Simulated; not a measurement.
Q: LaSb (rock salt, space group No. 225) is relaxed with plane-wave PAW PBE. What lattice parameters of the conventional cell result?

A: a = 6.549 Å.

Q: Is it a metal or does it have a gap at this level?

A: No gap at this level.

Space group Fm-3m (rock salt). The workflow started from a Materials Project entry (that database holds measured and hypothetical structures alike); the Crystallography Open Database files this formula in space group No. 225, but the cells were not matched. Its standing as an ambient phase is unchecked. Symmetry was held in the PBE relaxation; its stability against distortions is not shown here. Spin–orbit coupling is left out wherever it is not named.

Potentials: the later of the program's two PAW sets.
